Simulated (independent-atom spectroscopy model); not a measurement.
**X-ray reflectivity of WSe₂ / Ti / Al₂O₃**

Simulated: specular X-ray reflectivity by Parratt recursion with Névot-Croce roughness and Henke factors; no beam divergence or background; θ is the grazing angle of incidence, not 2θ. Photon energy 10000 eV; layers from the top.

```csv
layer,density (g/cm³),thickness (nm),roughness of its top (nm)
WSe₂,9.32,15.9,0.14
Ti,3.92,5.3,0.64
Al₂O₃,3.95,substrate,0.16
```

```
θ (°)  log₁₀ R
 0.09    -0.01
 0.13    -0.02
 0.17    -0.03
 0.21    -0.04
 0.25    -0.06
 0.29    -0.13
 0.33    -0.39
 0.37    -1.40
 0.41    -1.37
 0.45    -1.29
 0.49    -1.66
 0.53    -2.34
 0.57    -2.27
 0.61    -2.07
 0.65    -2.15
 0.69    -2.47
 0.73    -2.93
 0.77    -2.89
 0.81    -2.66
 0.85    -2.67
 0.89    -2.91
 0.93    -3.35
 0.97    -3.36
 1.01    -3.12
 1.05    -3.10
 1.09    -3.30
 1.13    -3.60
 1.17    -3.67
 1.21    -3.55
 1.25    -3.52
 1.29    -3.61
 1.33    -3.76
 1.37    -3.92
 1.41    -3.95
 1.45    -3.88
 1.49    -3.85
 1.53    -3.96
 1.57    -4.15
 1.61    -4.23
 1.65    -4.14
 1.69    -4.11
 1.73    -4.21
 1.77    -4.35
 1.81    -4.39
 1.85    -4.37
 1.89    -4.40
 1.93    -4.46
 1.97    -4.50
 2.01    -4.54
 2.05    -4.61
 2.09    -4.66
 2.13    -4.65
 2.17    -4.65
 2.21    -4.72
 2.25    -4.82
 2.29    -4.83
 2.33    -4.81
 2.37    -4.84
 2.41    -4.93
 2.45    -4.98
```

The reflectivity stays below one half from 0.33° on. Away from its ends the grid shows 9 minima deeper than 0.02 in log₁₀ R, and log₁₀ R is -5.0 at 2.45°.
